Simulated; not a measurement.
CsGeBr₃:
```yaml
crystal:
  lattice:
    - [3.96507, 2.28924, 3.35223]
    - [-3.96507, 2.28924, 3.35223]
    - [0.00000, -4.57847, 3.35223]
  atoms:
    - { symbol: Cs, position: [0.00147, 0.00147, 0.00147] }
    - { symbol: Ge, position: [0.47674, 0.47674, 0.47674] }
    - { symbol: Br, position: [0.02926, 0.50525, 0.50525] }
    - { symbol: Br, position: [0.50525, 0.02926, 0.50525] }
    - { symbol: Br, position: [0.50525, 0.50525, 0.02926] }
```

Relaxed with r²SCAN. Special points in fractions of this cell's reciprocal vectors: Γ (0.000, 0.000, 0.000); T (0.500, 0.500, 0.500); H2 (0.522, 0.478, 0.500); H0 (0.500, -0.478, 0.478); L (0.500, 0.000, 0.000); S0 (0.489, -0.489, 0.000); S2 (0.511, 0.000, 0.489); F (0.500, 0.000, 0.500).

### Question
List the band energies nearest the valence-band maximum at these points for DFT-r²SCAN with PAW potentials.

### Answer
In eV from the valence-band maximum; about four levels below and three above (degenerate sets whole), none deeper than 8.9 eV; points with the same levels are listed once.

```csv
k,below,above
Γ,-2.54 -2.41 -2.41 -2.35,3.55 4.25 4.25
T,-2.05 -2.05 -2.04 0.00,1.53 1.70 1.70
H2,-2.06 -2.06 -2.04 -0.03,1.54 1.71 1.73
L,-2.69 -2.66 -2.54 -1.67,2.45 4.93 5.08
S0,-2.75 -2.71 -2.06 -0.81,2.00 2.16 4.99
```

Space group R3m. The workflow started from a Materials Project entry (that database holds measured and hypothetical structures alike); the Crystallography Open Database copy checked does not list it. Its standing as an ambient phase is unchecked. The r²SCAN relaxation kept the symmetry of its start; whether a distortion lowers the energy is not shown. Scalar-relativistic: spin–orbit coupling is off unless named, which matters more the heavier the elements.

Potentials: the later of the program's two PAW sets.
